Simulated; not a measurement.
Input file for the program:

Input:
```yaml
crystal:
  lattice:
    - [0.0, 2.0215663883, 2.0215663883]
    - [2.0215663883, 0.0, 2.0215663883]
    - [2.0215663883, 2.0215663883, 0.0]
  atoms:
    - { symbol: Ni, position: [0.0, 0.0, 0.0] }
    - { symbol: C, position: [0.5, 0.5, 0.5] }
kpoints:
  mp_grid: { grid: [17, 17, 17] }
hamiltonian:
  xc: r2scan
  pseudopotentials: { paw: { folder: ./paw }, kind: paw }
scf:
  occupations: { method: gaussian, width: 0.05 }
relax:
  f_tol: 0.002
  max_steps: 60
  cell: { stress_tol: 0.03 }
output: { eigenvalues: true }
```

Output (shortened):

```
Pseudopotential: Ni, paw, valence charge 18
Pseudopotential: C, paw, valence charge 4
Functional definition: r2SCAN
Crystal: 2 atoms, lattice volume = 16.523 Å³
Basis set: ecut = 500 eV, 411 PW (Γ), exchange–correlation on 96×96×96 points (64 copies of the dense FFT grid, shifted against one another)
Bands: 15, of which v1, the nominal top of the filled ones, is band 11 counted from 1 (10 counted from 0)
Symmetry: 48 space group operations
Space group: Fm-3m (ITA 225), of the structure as read, at distance tolerance 2.5e-5 Å
k-points: 165 of 4913
iter 1 solved again at ethr=2.45e-3 eV; its pass at ethr=3.10e-3 eV (dr2=5.38e-1 eV) is discarded
SCF iter   1: F=—  HF=-6094.626177 eV  |F-HF|=—  |Δ(HF+E_count)|=         —  Δρ=8.09e-2  dr2=5.38e-1  dr2_τ=9.58e-2  ethr=2.45e-3  ⟨swp⟩=1.0  Hψ=14753  notcnv=0
preconditioner: auto → none
SCF iter   2: F=—  HF=-6094.879074 eV  |F-HF|=—  |Δ(HF+E_count)|=   2.53e-1  Δρ=8.42e-2  dr2=5.98e-1  dr2_τ=2.49e-2  ethr=2.45e-3  ⟨swp⟩=3.4  Hψ=4928  notcnv=0
SCF iter   3: F=—  HF=-6094.888180 eV  |F-HF|=—  |Δ(HF+E_count)|=   9.11e-3  Δρ=5.09e-2  dr2=2.73e-1  dr2_τ=9.80e-3  ethr=2.45e-3  ⟨swp⟩=2.8  Hψ=5164  notcnv=0  defer=16
SCF iter   4: F=—  HF=-6094.889333 eV  |F-HF|=—  |Δ(HF+E_count)|=   1.15e-3  Δρ=1.77e-2  dr2=3.01e-2  dr2_τ=1.63e-3  ethr=1.24e-3  ⟨swp⟩=2.0  Hψ=3082  notcnv=0  defer=17
SCF iter   5: F=—  HF=-6094.893895 eV  |F-HF|=—  |Δ(HF+E_count)|=   4.56e-3  Δρ=3.98e-3  dr2=7.72e-4  dr2_τ=1.00e-4  ethr=1.37e-4  ⟨swp⟩=2.4  Hψ=3536  notcnv=0  defer=20
SCF iter   6: F=—  HF=-6094.894827 eV  |F-HF|=—  |Δ(HF+E_count)|=   9.32e-4  Δρ=1.23e-3  dr2=1.34e-4  dr2_τ=8.49e-6  ethr=3.51e-6  ⟨swp⟩=2.4  Hψ=3742  notcnv=0  defer=20
SCF iter   7: F=—  HF=-6094.894864 eV  |F-HF|=—  |Δ(HF+E_count)|=   3.75e-5  Δρ=2.47e-4  dr2=5.10e-6  dr2_τ=1.64e-7  ethr=6.07e-7  ⟨swp⟩=2.0  Hψ=3554  notcnv=0  defer=20
SCF iter   8: F=—  HF=-6094.894859 eV  |F-HF|=—  |Δ(HF+E_count)|=   5.22e-6  Δρ=1.92e-5  dr2=2.45e-8  dr2_τ=2.12e-9  ethr=4.55e-10  ⟨swp⟩=5.2  Hψ=13588  notcnv=0
SCF iter   9: F=-6094.894859 eV  HF=-6094.894859 eV  |F-HF|=7.82e-11  |Δ(HF+E_count)|=   2.89e-8  Δρ=1.33e-6  dr2=1.26e-10  dr2_τ=9.56e-12  ethr=1.11e-10  ⟨swp⟩=2.1  Hψ=8532  notcnv=0
SCF 1 converged in 9 iterations: F = -6094.894859 eV  dr2 = 1.26e-10
relax step   1: F+E_penalty+E_count = -6094.89485923 eV  Δ(F+E_penalty+E_count) = +0.000e0 eV  max|allowed force component| = 0.0 eV/Å  Δτ_max = 0.0000 Å  P = -0.215 GPa  Ω = 16.523 Å³  (9 SCF iters, dr2 threshold 1.00e-7 eV, accepted)
Crystal: 2 atoms, lattice volume = 16.517 Å³
iter 1 solved again at ethr=1.11e-8 eV; its pass at ethr=3.10e-3 eV (dr2=2.44e-6 eV) is discarded
SCF iter   1: F=—  HF=-6094.894870 eV  |F-HF|=—  |Δ(HF+E_count)|=         —  Δρ=1.50e-4  dr2=2.60e-6  dr2_τ=2.76e-6  ethr=1.11e-8  ⟨swp⟩=2.0  Hψ=12655  notcnv=0
preconditioner: auto → none
SCF iter   2: F=—  HF=-6094.894874 eV  |F-HF|=—  |Δ(HF+E_count)|=   4.61e-6  Δρ=3.78e-4  dr2=1.54e-5  dr2_τ=2.62e-7  ethr=1.11e-8  ⟨swp⟩=2.0  Hψ=4244  notcnv=0  recentre
SCF iter   3: F=-6094.894872 eV  HF=-6094.894872 eV  |F-HF|=1.67e-8  |Δ(HF+E_count)|=   2.06e-6  Δρ=2.29e-5  dr2=6.53e-8  dr2_τ=2.37e-9  ethr=5.23e-10  ⟨swp⟩=3.7  Hψ=11249  notcnv=0
SCF 2 converged in 3 iterations: F = -6094.894872 eV  dr2 = 6.53e-8
relax step   2: F+E_penalty+E_count = -6094.89487236 eV  Δ(F+E_penalty+E_count) = -1.313e-5 eV  max|allowed force component| = 0.0 eV/Å  Δτ_max = 0.0000 Å  P = -0.109 GPa  Ω = 16.517 Å³  energy of the carried Pulay correction = +6.855e-6 eV  (3 SCF iters, dr2 …
Crystal: 2 atoms, lattice volume = 16.511 Å³
iter 1 solved again at ethr=1.32e-8 eV; its pass at ethr=3.10e-3 eV (dr2=2.91e-6 eV) is discarded
SCF iter   1: F=—  HF=-6094.894879 eV  |F-HF|=—  |Δ(HF+E_count)|=         —  Δρ=1.57e-4  dr2=3.06e-6  dr2_τ=2.96e-6  ethr=1.32e-8  ⟨swp⟩=2.0  Hψ=12626  notcnv=0
preconditioner: auto → none
SCF iter   2: F=—  HF=-6094.894884 eV  |F-HF|=—  |Δ(HF+E_count)|=   5.18e-6  Δρ=3.98e-4  dr2=1.70e-5  dr2_τ=3.08e-7  ethr=1.32e-8  ⟨swp⟩=2.0  Hψ=4172  notcnv=0  recentre
SCF iter   3: F=—  HF=-6094.894882 eV  |F-HF|=—  |Δ(HF+E_count)|=   2.25e-6  Δρ=3.31e-5  dr2=1.34e-7  dr2_τ=5.23e-9  ethr=1.32e-8  ⟨swp⟩=2.2  Hψ=3600  notcnv=0
SCF iter   4: F=—  HF=-6094.894882 eV  |F-HF|=—  |Δ(HF+E_count)|=   1.20e-7  Δρ=4.46e-5  dr2=3.61e-7  dr2_τ=2.40e-8  ethr=1.34e-10  ⟨swp⟩=6.1  Hψ=12396  notcnv=0
SCF iter   5: F=-6094.894882 eV  HF=-6094.894882 eV  |F-HF|=3.42e-9  |Δ(HF+E_count)|=   8.69e-8  Δρ=7.57e-6  dr2=7.05e-9  dr2_τ=1.13e-10  ethr=1.34e-10  ⟨swp⟩=3.0  Hψ=10145  notcnv=0
SCF 3 converged in 5 iterations: F = -6094.894882 eV  dr2 = 7.05e-9
relax step   3: F+E_penalty+E_count = -6094.89488159 eV  Δ(F+E_penalty+E_count) = -9.234e-6 eV  max|allowed force component| = 0.0 eV/Å  Δτ_max = 0.0000 Å  P = +0.001 GPa  Ω = 16.511 Å³  energy of the carried Pulay correction = +1.388e-5 eV  (5 SCF iters, dr2 …
Crystal: 2 atoms, lattice volume = 16.511 Å³
iter 1 solved again at ethr=5.55e-10 eV; its pass at ethr=3.10e-3 eV (dr2=1.22e-7 eV) is discarded
SCF iter   1: F=—  HF=-6094.894858 eV  |F-HF|=—  |Δ(HF+E_count)|=         —  Δρ=5.81e-6  dr2=4.28e-9  dr2_τ=6.35e-10  ethr=5.55e-10  ⟨swp⟩=4.2  Hψ=20350  notcnv=0
preconditioner: auto → none
SCF iter   2: F=—  HF=-6094.894858 eV  |F-HF|=—  |Δ(HF+E_count)|=   4.91e-9  Δρ=2.09e-5  dr2=4.26e-8  dr2_τ=9.03e-10  ethr=1.95e-11  ⟨swp⟩=2.0  Hψ=4291  notcnv=0
SCF iter   3: F=—  HF=-6094.894858 eV  |F-HF|=—  |Δ(HF+E_count)|=   4.60e-9  Δρ=3.54e-6  dr2=1.91e-9  dr2_τ=1.24e-10  ethr=1.95e-11  ⟨swp⟩=2.0  Hψ=4285  notcnv=0
SCF iter   4: F=—  HF=-6094.894858 eV  |F-HF|=—  |Δ(HF+E_count)|=  1.91e-11  Δρ=7.53e-7  dr2=8.21e-11  dr2_τ=4.07e-12  ethr=8.69e-12  ⟨swp⟩=2.1  Hψ=3425  notcnv=0
SCF iter   5: F=-6094.894858 eV  HF=-6094.894858 eV  |F-HF|=1.82e-12  |Δ(HF+E_count)|=  1.55e-11  Δρ=5.07e-8  dr2=2.94e-13  dr2_τ=4.48e-14  ethr=1.00e-12  ⟨swp⟩=4.4  Hψ=11124  notcnv=0
SCF 4 converged in 5 iterations: F = -6094.894858 eV  dr2 = 2.94e-13
relax step   4: F+E_penalty+E_count = -6094.89485818 eV  Δ(F+E_penalty+E_count) = +2.341e-5 eV  max|allowed force component| = 0.0 eV/Å  Δτ_max = 0.0000 Å  P = -0.001 GPa  Ω = 16.511 Å³  stress off target by 1.27e-3 GPa  SCF on the basis re-selected at this …
basis re-selected at this cell: Δ(F+E_penalty+E_count) = +2.341e-5 eV, ΔP = -0.002 GPa vs the last step
the relaxation is at rest under the 48 symmetry operations that the run kept from its start: a minimum is not shown …
SCF converged after 5 iterations
Stability not checked: this state was not tested for a lower state beside it, because too few of the mixer's solves of this state at the end of the SCF gave a …
Free energy (F): -6094.894858 eV
Harris-Foulkes:  -6094.894858 eV  (|F-HF|=1.82e-12)
Internal energy: -6094.894025 eV  (E = F + TS)
E sigma→0 (E₀):  -6094.894442 eV
Entropy (-TS):   -0.000833 eV (-0.416 meV/atom)
Fermi energy:    16.866289 eV
--- Per-component energies (eV) ---
  E_band       = -317.848322
  E_kinetic    = 422.576831
  E_local      = -3085.457909  (includes V_loc(G=0)·N_el)
  E_nonlocal   = -91.669988
  E_hartree    = 1638.500434
  E_xc         = -155.029910
  E_vxc        = -223.506150  (∫ρ·V_xc dr)
  E_paw        = -1767.338786  (= ΣΔE_a)
  E_vpaw       = -630.668464  (= ΣTr[D̂ρ^β])
  E_aug_tail   = 0.000428  (compensation charges beyond the density's cutoff)
  E_vtau       = 13.876092  (kinetic-family band-sum trace: ∫τ·v_τ [+ j·A + Jᵃ·Aᵃ] dr)
  E_ewald      = -3056.150284
  E_core_change = -0.324841  (= ΣΔE_core)
  E_smearing   = -0.000833  (= −TS)
  E_closure    = 0.000000  (closes the sum)
  Σ components = -6094.894858   (vs F -6094.894858, Δ=0.00e0)
  [band-id]    e_kinetic+e_local+e_nonlocal+2·e_hartree+e_vxc+e_vpaw+e_augmentation_tail+e_vtau = -317.848293   (vs E_band -317.848322, Δ=2.93e-5)
--- Forces (eV/Å), atoms counted from 1 ---
  atom   1  Ni     0.00000000     0.00000000     0.00000000
  atom   2  C      0.00000000     0.00000000     0.00000000
  max |Σ_I F_I| component: 0.0 eV/Å
--- Stress (GPa, compression-positive) ---
       -0.001271       0.000000       0.000000
        0.000000      -0.001271       0.000000
        0.000000       0.000000      -0.001271
  P = ⅓ Tr σ = -0.0013 GPa (-0.013 kbar)
--- Band table (eV; the first three rows and the last of 165) ---
  k-point 0: bands = ["-91.3027", "-50.1750", "-50.1750", "-50.1750", "0.6644", "13.3326", "13.3326", "13.3326", "13.9958", "13.9958", "18.1620", "18.1620", "18.1620", "29.1783", "35.2135"]
  k-point 1: bands = ["-91.3025", "-50.1767", "-50.1752", "-50.1752", "0.7495", "13.2601", "13.3369", "13.3369", "13.8903", "13.8903", "17.9826", "18.3177", "18.3177", "29.3321", "34.0216"]
  k-point 2: bands = ["-91.3020", "-50.1816", "-50.1759", "-50.1759", "1.0029", "13.0275", "13.2634", "13.2634", "13.7166", "13.7166", "17.5154", "18.7231", "18.7231", "29.6740", "32.7658"]
  k-point 164: bands = ["-91.2963", "-50.2095", "-50.2066", "-50.1938", "5.3651", "10.7859", "11.0612", "11.7176", "14.5941", "15.1235", "15.3259", "16.7117", "17.2795", "29.3182", "31.4910"]
--- Relaxed structure (3 steps of the walk, 3 accepted, 1 SCFs on fresh bases) ---
  F+E_penalty+E_count = -6094.89485818 eV   max|allowed force component| = 0.0 eV/Å   (the final SCF, on the basis selected at the relaxed cell)
  cell:  # Å, volume = 16.5106 Å³
    - [0.0, 2.021051343466852, 2.021051343466852]
    - [2.021051343466852, 0.0, 2.021051343466852]
    - [2.021051343466852, 2.021051343466852, 0.0]
  atoms:
    - { symbol: Ni, position: [0.0, 0.0, 0.0] }
    - { symbol: C, position: [0.5, 0.5, 0.5] }
```

Cost: roughly 50 core-seconds on shared cores.

The start of the workflow was typed in or built on a structure type; neither database checked (COD, Materials Project) lists it. Whether it is the stable phase at ambient conditions was not checked. Symmetry was held in the r²SCAN relaxation; whether a distortion lowers the energy is not shown. The run is not spin-polarised. Its formation energy is positive at this level, so the cell may be metastable or incomplete.

Potentials: the earlier of the program's two PAW sets. The files were generated under PBE; for other functionals the program regenerates the frozen cores, and for LDA and PBEsol the local potential too.

The program is a plane-wave DFT code.
